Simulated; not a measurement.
CoS2 in space group Pa-3 (No. 205; Co on 4a, S on 8c) at seven volumes, PBEsol (plane waves, PAW), shape and atoms relaxed at each. One row is withheld.

| V (Å³/atom) | P (GPa) |
|---|---|
| 11.913 | 16.24 |
| 12.306 | 9.41 |
| 12.699 | ? |
| 13.091 | 0.00 |
| 13.484 | -3.57 |
| 13.877 | -6.87 |
| 14.269 | -9.60 |

### Question
Fit the shown pressures and predict the withheld one.

### Answer
P = (3/2)B₀(x^(7/2) − x^(5/2))[1 + (3/4)(B′ − 4)(x − 1)] with x = (V₀/V)^(2/3). Least squares on the six rows gives V₀ = 13.087 Å³/atom, B₀ = 136 GPa, B′ = 4.92. At V = 12.699, x = 1.0203 and P = 4.41 GPa. The run itself gave 4.52 GPa.

The workflow started from an entry of the Crystallography Open Database (COD, 295 K). Its standing as an ambient phase is unchecked. The cell was relaxed with PBEsol under the symmetry of its start; whether a distortion lowers the energy is not shown. Spin order of the final state: ferromagnetic, chosen from 2 collinear starts compared on coarse meshes (ties went to the first, and starts can fall back to one state), not a proven ground state. No Hubbard U is applied.

Potentials: the later of the program's two PAW sets.
